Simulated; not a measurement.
LaAs:
```cif
data_AsLa
_chemical_formula_sum 'La1 As1'
_space_group_name_H-M_alt 'P 1'
_space_group_IT_number 1
_cell_length_a 4.38025
_cell_length_b 4.38025
_cell_length_c 4.38025
_cell_angle_alpha 60.000
_cell_angle_beta 60.000
_cell_angle_gamma 60.000
loop_
_space_group_symop_operation_xyz
  'x, y, z'
loop_
_atom_site_label
_atom_site_type_symbol
_atom_site_fract_x
_atom_site_fract_y
_atom_site_fract_z
_atom_site_occupancy
La1 La 0.00000 0.00000 0.00000 1
As1 As 0.50000 0.50000 0.50000 1
```

Relaxed with PBE.

Task: Decompose the optical modes at the zone centre into irreducible representations, and say which are infrared and Raman allowed.

Result: Point group m-3m: Γ_opt = T1u. Infrared: T1u. Raman: none.

Task: Assign frequencies (DFPT, plane-wave PAW PBE).

Result: T1u 123 cm⁻¹.

Space group Fm-3m (rock salt). The first step of the workflow began from a Materials Project structure, measured or hypothetical; the Crystallography Open Database files this formula in space group No. 225, but the cells were not matched. Its standing as an ambient phase is unchecked. Symmetry was held in the PBE relaxation; of distortions, only those at the zone centre were tested. A small band overlap can be real or an error of a semilocal functional. As this level gives no gap, phonon frequencies hold no LO–TO term and depend on the k-mesh and smearing (Fermi–Dirac, 0.1 eV here). Spin–orbit coupling is left out wherever it is not named.

Potentials: the later of the program's two PAW sets.
